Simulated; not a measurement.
With PBEsol in a plane-wave PAW code, Mn$_{3}$SiN in the anti-perovskite structure (Pm-3m) relaxes to a = 3.678 Å. Si has 12 nearest neighbours from 2.60 Å (cuboctahedral); N has 6 nearest neighbours from 1.84 Å (octahedral). Against the elements it lies at -0.40 eV/atom, with no fitted shifts.

Electronic character: metallic (no gap). The magnetic state found is ferromagnetic. The net moment is 0.37 μB per atom.

An equation-of-state fit gives a bulk modulus of 2830 kbar.

The start of the workflow was typed in or built on a structure type; neither database checked (COD, Materials Project) lists it. Whether it is the stable phase at ambient conditions was not checked. The cell was relaxed with PBEsol under the symmetry of its start; its stability against distortions is not shown here. Magnetic state: ferromagnetic, chosen from 4 collinear starts compared on coarse meshes (ties went to the first, and starts can fall back to one state), not a proven ground state. The volume moved by -19 % from the start of the relaxation. No Hubbard U is applied. The references are the lowest solids computed at this level, not always the standard phases (solids in place of the gases).

Potentials: the earlier of the program's two PAW sets. The files were generated under PBE; for other functionals the program regenerates the frozen cores, and for LDA and PBEsol the local potential too.
